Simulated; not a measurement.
Input:

Al2Au:
```cif
data_Al2Au
_chemical_formula_sum 'Al2 Au1'
_space_group_name_H-M_alt 'P 1'
_space_group_IT_number 1
_cell_length_a 4.24408
_cell_length_b 4.24408
_cell_length_c 4.24408
_cell_angle_alpha 60.000
_cell_angle_beta 60.000
_cell_angle_gamma 60.000
loop_
_space_group_symop_operation_xyz
  'x, y, z'
loop_
_atom_site_label
_atom_site_type_symbol
_atom_site_fract_x
_atom_site_fract_y
_atom_site_fract_z
_atom_site_occupancy
Al1 Al 0.25000 0.25000 0.25000 1
Al2 Al 0.75000 0.75000 0.75000 1
Au1 Au 0.00000 0.00000 0.00000 1
```

This is the PBEsol-relaxed structure.

Task: All from PBEsol in a plane-wave PAW code, unless another level is named. Predict the formation energy from the elements (no fitted shifts).

Result: -0.45 eV/atom.

Task: And the density of states at the Fermi level?

Result: 0.31 states/eV per atom (mean over ±0.08 eV).

Task: Next, the gap with spin–orbit coupling?

Result: none (metallic).

Space group Fm-3m (fluorite or antifluorite type). Symmetry was held in the PBEsol relaxation; of distortions, only those at the zone centre were tested. The references are the lowest solids computed at this level, not always the standard phases. Spin–orbit coupling is left out wherever it is not named.

Potentials: the earlier of the program's two PAW sets. The files were generated under PBE; for other functionals the program regenerates the frozen cores, and for LDA and PBEsol the local potential too.
